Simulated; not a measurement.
Computed properties of YOF

YOF:
```
YOF
1.0
    1.89566     1.09446     6.31167
   -1.89566     1.09446     6.31167
    0.00000    -2.18892     6.31167
Y O F
2 2 2
Direct
  0.74107   0.74107   0.74107
  0.25893   0.25893   0.25893
  0.62164   0.62164   0.62164
  0.37836   0.37836   0.37836
  0.13013   0.13013   0.13013
  0.86987   0.86987   0.86987
```

Space group R-3m (No. 166); conventional cell a = b = 3.791 Å, c = 18.935 Å, α = β = 90.00°, γ = 120.00°.

Method: plane-wave PAW HSE06. Geometry: relaxed at this level of theory. Other levels are named where they apply.

Cell and energy:

Volume per atom: 13.10 Å³
Density: 5.24 g/cm³

Electronic structure:

* **Band gap**: 6.65 eV (smallest direct gap 6.65 eV)
* **Valence-band maximum**: off the standard path, at k = (-0.036, 0.292, -0.370) in fractions of the reciprocal vectors
* **Conduction-band minimum**: off the standard path, at k = (-0.021, 0.318, -0.354) in fractions of the reciprocal vectors
* **Gap with spin–orbit coupling**: 6.65 eV (at the special points and the edges found without it)

Mechanics:

- Bulk modulus (Birch–Murnaghan fit): 135 GPa
- Pressure derivative B′: 5.8

Charges:

* **Bader charges**: Y +2.31, O -1.46, F -0.86 e

The first step of the workflow began from a Materials Project structure, measured or hypothetical; the Crystallography Open Database files this formula in space group No. 166, but the cells were not matched. Its standing as an ambient phase is unchecked. Symmetry was held in the HSE06 relaxation; its stability against distortions is not shown here. The run is not spin-polarised. The hybrid was solved on a coarse mesh, the path and, where they were found, the r²SCAN edge points; its band edges are the extreme levels among these. Scalar-relativistic: spin–orbit coupling is off unless named, which matters more the heavier the elements.

Potentials: the earlier of the program's two PAW sets. The files were generated under PBE; for other functionals the program regenerates the frozen cores, and for LDA and PBEsol the local potential too.
